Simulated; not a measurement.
Here is the system:

BAs:
```cif
data_As3B3
_chemical_formula_sum 'B3 As3'
_space_group_name_H-M_alt 'P 1'
_space_group_IT_number 1
_cell_length_a 3.42908
_cell_length_b 3.42908
_cell_length_c 7.40282
_cell_angle_alpha 90.000
_cell_angle_beta 90.000
_cell_angle_gamma 120.000
loop_
_space_group_symop_operation_xyz
  'x, y, z'
loop_
_atom_site_label
_atom_site_type_symbol
_atom_site_fract_x
_atom_site_fract_y
_atom_site_fract_z
_atom_site_occupancy
B1 B 0.00000 0.50000 0.33333 1
B2 B 0.50000 0.50000 0.66667 1
B3 B 0.50000 0.00000 0.00000 1
As1 As 0.00000 0.50000 0.83333 1
As2 As 0.50000 0.50000 0.16667 1
As3 As 0.50000 0.00000 0.50000 1
```

This is the PBEsol-relaxed structure.

**Question.** All from plane-wave PAW PBEsol, unless another level is named. Predict the static dielectric constant ε0 (ions relaxed, cell fixed).

**Answer.** 15.4 (xx = yy), 17.3 (zz).

**Question.** Give the Born charges (a third of the trace).

**Answer.** B -0.25, As +0.25 e.

Space group P6_422. The start of the workflow was typed in or built on a structure type; neither database checked (COD, Materials Project) lists it. It is not the phase usual at ambient conditions (space group No. 216). The cell was relaxed with PBEsol under the symmetry of its start; of distortions, only those at the zone centre were tested. Its formation energy is positive at this level, so the cell may be metastable or incomplete. Scalar-relativistic: spin–orbit coupling is off unless named, which matters more the heavier the elements.

Potentials: the later of the program's two PAW sets.
